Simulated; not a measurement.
Input file for the program:

Input:
```yaml
crystal:
  lattice:
    - [0.0, 2.612143246, 2.612143246]
    - [2.612143246, 0.0, 2.612143246]
    - [2.612143246, 2.612143246, 0.0]
  atoms:
    - { symbol: Zr, position: [0.0, 0.0, 0.0] }
    - { symbol: S, position: [0.5, 0.5, 0.5] }
kpoints:
  mp_grid: { grid: [14, 14, 14] }
  band_path:
    path:
      - [[0.0, 0.0, 0.0], [0.5, 0.0, 0.5], [0.625, 0.25, 0.625]]  # Γ-X-U
      - [[0.375, 0.375, 0.75], [0.0, 0.0, 0.0], [0.5, 0.5, 0.5], [0.5, 0.25, 0.75], [0.5, 0.0, 0.5]]  # K-Γ-L-W-X
    npoints: 18
hamiltonian:
  xc: r2scan
  pseudopotentials: { kind: paw }
scf:
  n_extra_bands: 8
  convergence: { dr2_threshold: 0.0000000001 }
  occupations: { method: gaussian, width: 0.05 }
checkpoint: { write: metal.run }
output:
  forces: true
  stress: true
  eigenvalues: true
  cutoff_correction: 700 eV
  dos:
    e_range: [-15.0, 12.0]
    de: 0.05
    nscf_kmesh: { grid: [21, 21, 21] }
    projected: { site_lists: { cell: [S, Zr] } }
```

Output (shortened):

```
Pseudopotential: Zr, paw, valence charge 12
Pseudopotential: S, paw, valence charge 6
Functional definition: r2SCAN
Crystal: 2 atoms, lattice volume = 35.647 Å³
Basis set: ecut = 500 eV, 893 PW (Γ), exchange–correlation on 108×108×108 points (64 copies of the dense FFT grid, shifted against one another)
Bands: 17, of which v1, the nominal top of the filled ones, is band 9 counted from 1 (8 counted from 0)
Symmetry: 48 space group operations
Space group: Fm-3m (ITA 225), of the structure as read, at distance tolerance 3.3e-5 Å
k-points: 104 of 2744
SCF iter   1: F=—  HF=-5103.904342 eV  |F-HF|=—  |Δ(HF+E_count)|=         —  Δρ=7.34e-3  dr2=1.87e-2  dr2_τ=1.73e-2  ethr=1.77e-3  ⟨swp⟩=5.6  Hψ=9922  notcnv=0  defer=25
preconditioner: auto → Kerker (q_TF=auto, 2.435 Å⁻¹)
SCF iter   2: F=—  HF=-5103.972718 eV  |F-HF|=—  |Δ(HF+E_count)|=   6.84e-2  Δρ=4.88e-3  dr2=8.31e-3  dr2_τ=1.74e-4  ethr=1.04e-4  ⟨swp⟩=2.0  Hψ=3675  notcnv=0  defer=281
SCF iter   3: F=—  HF=-5103.972464 eV  |F-HF|=—  |Δ(HF+E_count)|=   2.54e-4  Δρ=1.15e-3  dr2=5.81e-4  dr2_τ=1.36e-4  ethr=4.62e-5  ⟨swp⟩=2.5  Hψ=2834  notcnv=0  defer=281
SCF iter   4: F=—  HF=-5103.972429 eV  |F-HF|=—  |Δ(HF+E_count)|=   3.46e-5  Δρ=3.63e-4  dr2=2.56e-5  dr2_τ=1.85e-6  ethr=3.23e-6  ⟨swp⟩=2.1  Hψ=2013  notcnv=0  defer=281
SCF iter   5: F=—  HF=-5103.972453 eV  |F-HF|=—  |Δ(HF+E_count)|=   2.39e-5  Δρ=8.65e-5  dr2=2.50e-6  dr2_τ=1.52e-7  ethr=1.42e-7  ⟨swp⟩=2.1  Hψ=2236  notcnv=0  defer=281
SCF iter   6: F=—  HF=-5103.972456 eV  |F-HF|=—  |Δ(HF+E_count)|=   3.10e-6  Δρ=1.85e-5  dr2=1.51e-7  dr2_τ=2.17e-9  ethr=1.39e-8  ⟨swp⟩=2.1  Hψ=2038  notcnv=0  defer=281
SCF iter   7: F=—  HF=-5103.972457 eV  |F-HF|=—  |Δ(HF+E_count)|=   6.44e-7  Δρ=6.47e-6  dr2=1.83e-8  dr2_τ=6.99e-10  ethr=8.41e-10  ⟨swp⟩=2.2  Hψ=2091  notcnv=0  defer=281
SCF iter   8: F=—  HF=-5103.972457 eV  |F-HF|=—  |Δ(HF+E_count)|=   8.33e-9  Δρ=1.35e-6  dr2=7.93e-10  dr2_τ=3.58e-11  ethr=1.02e-10  ⟨swp⟩=2.0  Hψ=2002  notcnv=0  defer=281
SCF iter   9: F=-5103.972457 eV  HF=-5103.972457 eV  |F-HF|=0.00e0  |Δ(HF+E_count)|=  3.46e-10  Δρ=3.40e-7  dr2=5.35e-11  dr2_τ=2.11e-12  ethr=1.00e-12  ⟨swp⟩=9.2  Hψ=7819  notcnv=0
SCF 1 converged in 9 iterations: F = -5103.972457 eV  dr2 = 5.35e-11
NSCF: frozen V_eff on 110 k-points
NSCF: frozen V_eff on 286 k-points
SCF converged after 9 iterations
Free energy (F): -5103.972457 eV
Harris-Foulkes:  -5103.972457 eV  (|F-HF|=0.00e0)
Internal energy: -5103.970141 eV  (E = F + TS)
E sigma→0 (E₀):  -5103.971299 eV
Entropy (-TS):   -0.002315 eV (-1.158 meV/atom)
Estimated correction to a cutoff of 700 eV: -0.003532 eV
Fermi energy:    15.071343 eV
--- Per-component energies (eV) ---
  E_band       = -80.196509
  E_kinetic    = 444.551006
  E_local      = -688.956650  (includes V_loc(G=0)·N_el)
  E_nonlocal   = 107.330288
  E_hartree    = 217.383339
  E_xc         = -249.774222
  E_vxc        = -308.454782  (∫ρ·V_xc dr)
  E_paw        = -3580.620215  (= ΣΔE_a)
  E_vpaw       = -86.113858  (= ΣTr[D̂ρ^β])
  E_aug_tail   = 0.000009  (compensation charges beyond the density's cutoff)
  E_vtau       = 16.680814  (kinetic-family band-sum trace: ∫τ·v_τ [+ j·A + Jᵃ·Aᵃ] dr)
  E_ewald      = -1353.609188
  E_core_change = -0.274508  (= ΣΔE_core)
  E_smearing   = -0.002315  (= −TS)
  E_closure    = 0.000000  (closes the sum)
  Σ components = -5103.972457   (vs F -5103.972457, Δ=0.00e0)
  [band-id]    e_kinetic+e_local+e_nonlocal+2·e_hartree+e_vxc+e_vpaw+e_augmentation_tail+e_vtau = -80.196495   (vs E_band -80.196509, Δ=1.44e-5)
--- Forces (eV/Å), atoms counted from 1 ---
  atom   1  Zr     0.00000000     0.00000000     0.00000000
  atom   2  S      0.00000000     0.00000000     0.00000000
  max |Σ_I F_I| component: 0.0 eV/Å
--- Stress (GPa, compression-positive) ---
       -0.000006       0.000000       0.000000
        0.000000      -0.000006       0.000000
        0.000000       0.000000      -0.000006
  P = ⅓ Tr σ =  0.0000 GPa ( 0.000 kbar)
--- Band table (eV; the first three rows and the last of 104) ---
  k-point 0: bands = ["-36.7897", "-14.0667", "-14.0667", "-14.0667", "-1.8054", "11.0784", "11.0784", "11.0784", "13.5998", "13.5998", "13.5998", "14.3479", "14.3479", "17.5233", "22.7638", "27.5034", "27.5034"]
  k-point 1: bands = ["-36.7882", "-14.0866", "-14.0683", "-14.0683", "-1.7366", "10.6898", "10.8206", "10.8206", "13.7234", "13.7234", "13.7599", "14.6940", "14.6940", "17.8164", "22.9802", "27.1140", "27.2671"]
  k-point 2: bands = ["-36.7841", "-14.1416", "-14.0727", "-14.0727", "-1.5393", "9.8309", "10.2782", "10.2782", "14.0278", "14.0278", "14.0532", "15.5588", "15.5588", "18.5692", "23.4687", "26.3797", "26.5484"]
  k-point 103: bands = ["-36.7508", "-14.2912", "-14.2521", "-14.2020", "-0.6231", "8.4892", "8.5244", "8.7937", "14.4058", "15.6884", "16.9373", "17.5093", "17.6539", "22.4340", "23.2876", "23.9216", "24.8925"]
```

Cost: around 17 core-seconds (rough) on shared cores.

The workflow started from an entry of the Crystallography Open Database (COD), which files this formula under 2 space groups. Whether it is the stable phase at ambient conditions was not checked. The r²SCAN relaxation kept the symmetry of its start; whether a distortion lowers the energy is not shown. The run is not spin-polarised. Spin–orbit coupling is left out wherever it is not named.

Potentials: the later of the program's two PAW sets.

The program is a plane-wave DFT code.
